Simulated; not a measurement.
In PBEsol in a plane-wave PAW code, MoRu in the L1₀ or tetragonal B2 structure (P4/mmm) relaxes to a = 2.745 Å, c = 3.807 Å. Ru has 12 nearest neighbours from 2.72 Å (cuboctahedral); Mo has 12 nearest neighbours from 2.72 Å (cuboctahedral). Its formation energy from the elements is 0.064 eV/atom, with no fitted shifts.

Electronic character: metallic (no gap). Gap from PBEsol with spin–orbit coupling: none (metallic).

An equation-of-state fit gives a bulk modulus of 3040 kbar. The relaxed-ion elastic constants in GPa are C11 = 531, C12 = 128, C13 = 244, C33 = 440, C44 = 166, C66 = 82.3. The elastic constants imply a Debye temperature near 469 K. The highest mode at Γ lies at 216 cm⁻¹.

The start of the workflow was typed in or built on a structure type; neither database checked (COD, Materials Project) lists it. Whether it is the stable phase at ambient conditions was not checked. The cell was relaxed with PBEsol under the symmetry of its start; of distortions, only those at the zone centre were tested. No spin polarisation was allowed. As this level gives no gap, shear constants depend on the k-mesh and smearing (Fermi–Dirac, 0.1 eV here). As this level gives no gap, phonon frequencies hold no LO–TO term and depend on the k-mesh and smearing (Fermi–Dirac, 0.1 eV here). Axis ratios of metals converge slowly with the k-mesh, so a and c are less sure than the volume. On the denser mesh and wider smearing of the elastic run this cell carries a stress of 0.3 GPa. The references are the lowest solids computed at this level, not always the standard phases. Scalar-relativistic: spin–orbit coupling is off unless named, which matters more the heavier the elements.

Potentials: the earlier of the program's two PAW sets. The files were generated under PBE; for other functionals the program regenerates the frozen cores, and for LDA and PBEsol the local potential too.
